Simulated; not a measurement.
CuI (wurtzite, P6_3mc) under volume change, DFT-r²SCAN with PAW potentials, shape and atoms relaxed at each volume.

| V (Å³/atom) | E − E(relaxed) (meV/atom) | P (GPa) | gap on the k-mesh (eV) |
|---|---|---|---|
| 24.861 | 36.3 | 5.21 | 2.02 |
| 25.681 | 15.1 | 3.15 | 1.91 |
| 26.500 | 3.5 | 1.43 | 1.81 |
| 27.320 | 0.0 | 0.00 | 1.72 |
| 28.140 | 3.2 | -1.19 | 1.63 |
| 28.959 | 11.8 | -2.18 | 1.55 |
| 29.779 | 25.1 | -3.00 | 1.48 |

Task: What does a third-order Birch–Murnaghan fit give for V₀, B₀ and B′?

Result: V₀ = 27.32 Å³/atom, B₀ = 43.4 GPa, B′ = 5.1.

Task: How does the gap respond to pressure near equilibrium?

Result: dE_g/d ln V ≈ -3.0 eV, so dE_g/dP = −(dE_g/d ln V)/B₀ ≈ 69 meV/GPa (for the gap sampled on this mesh).

The workflow started from a Materials Project entry (that database holds measured and hypothetical structures alike); the Crystallography Open Database files this formula in space group No. 186, but the cells were not matched. It is not the phase usual at ambient conditions (space group No. 216). Symmetry was held in the r²SCAN relaxation; its stability against distortions is not shown here. The run is not spin-polarised. Scalar-relativistic: spin–orbit coupling is off unless named, which matters more the heavier the elements.

Potentials: the later of the program's two PAW sets.
